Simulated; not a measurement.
**Relaxation of KLi**

Method: DFT PBE+D3(BJ), scalar-relativistic, plane waves, PAW. (420 eV cutoff, 10×10×10 k-mesh, Gaussian smearing of 0.10 eV, no spin polarisation)

What was changed: 2 of 4 Li sites taken by K, cell and atoms relaxed.

Command:

```bash
dft run input.yaml --threads 1 --pin off --max-ram 2560MiB --backend cpu --events-out ev --progress --plain --runs-dir out
```

Input:

```yaml
crystal:
  lattice:
    - [0.0, -4.2305543514, 4.2305543514]
    - [4.2305543514, -4.2305543514, 0.0]
    - [4.2305543514, 0.0, 4.2305543514]
  atoms:
    - { symbol: Li, position: [0.0, 0.0, 0.0] }
    - { symbol: Li, position: [0.25, 0.25, 0.25] }
    - { symbol: K, position: [0.5, 0.5, 0.5] }
    - { symbol: K, position: [0.75, 0.75, 0.75] }
basis:
  ecutwfc: 420
kpoints:
  mp_grid: { grid: [10, 10, 10] }
hamiltonian:
  xc: pbe
  dispersion: d3bj
scf:
  occupations: { method: gaussian, width: 0.1 }
output:
  forces: true
  stress: true
  eigenvalues: true
relax:
  adjacent_minimum: "off"
  f_tol: 0.015
  max_steps: 60
  cell: { stress_tol: 0.15 }
```

F is the free energy. Steps run on the plane waves of an earlier cell, but the last one, and at times one on the way, on a freshly chosen basis, so a repeated geometry can differ a little in energy.

Steps:

| step | F − F(1) (eV) | largest force component (eV/Å) | V (Å³/atom) | P (GPa) |
| --- | --- | --- | --- | --- |
| 1 | 0.0000 | 0.000 | 37.858 | 0.49 |
| 2 | -0.0084 | 0.000 | 38.722 | 0.30 |
| 3 | -0.0141 | 0.000 | 40.197 | 0.02 |
| 4 | -0.0142 | 0.000 | 40.197 | 0.02 |

Relaxed structure:

```yaml
crystal:
  lattice:
    - [0.00000, -4.31592, 4.31592]
    - [4.31592, -4.31592, 0.00000]
    - [4.31592, 0.00000, 4.31592]
  atoms:
    - { symbol: Li, position: [0.00000, 0.00000, 0.00000] }
    - { symbol: Li, position: [0.25000, 0.25000, 0.25000] }
    - { symbol: K, position: [0.50000, 0.50000, 0.50000] }
    - { symbol: K, position: [0.75000, 0.75000, 0.75000] }
```

The structure is cubic, space group Fd-3m (No. 227). The conventional cell has a = 8.632 Å, b = 8.632 Å, c = 8.632 Å, α = 90.00°, β = 90.00°, γ = 90.00°. Around Li (site symmetry -43m) lie 4 K at 3.74 Å and 4 Li at 3.74 Å. Around K (site symmetry -43m) lie 4 Li at 3.74 Å and 4 K at 3.74 Å.

The run converged. The run took 14 s on 1 thread of Intel(R) Xeon(R) 6975P-C (Granite Rapids), on a shared host, peak memory 0.52 GiB.